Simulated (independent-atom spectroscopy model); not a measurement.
TaO₂: microprobe k-ratios

Material: TaO₂, density 9.808 g/cm³ (from a DFT-relaxed cell). k-ratios are calculated against notional pure-element standards by Monte Carlo with 8000 tracks; absorption is included, secondary fluorescence is not, and H to Be give no line. Absorption of lines under 1 keV comes from tables that are poor there, so their k-ratios are uncertain by tens of per cent; lines near an edge of the matrix are ill-defined too.

Beam 10 keV at normal incidence, take-off angle 40°.

```
 line  mass share (%)  k-ratio  k / mass fraction  escaping fraction  mean depth (nm)
Ta Mα            85.0    0.773               0.91               0.85               95
 O Kα            15.0    0.111               0.74               0.41              110
```

Run: 0.40 s of CPU time on 1 thread of Intel(R) Xeon(R) Processor @ 2.60GHz (shared host), peak memory 0.87 GiB. The time includes the standards where they had not yet been cached.
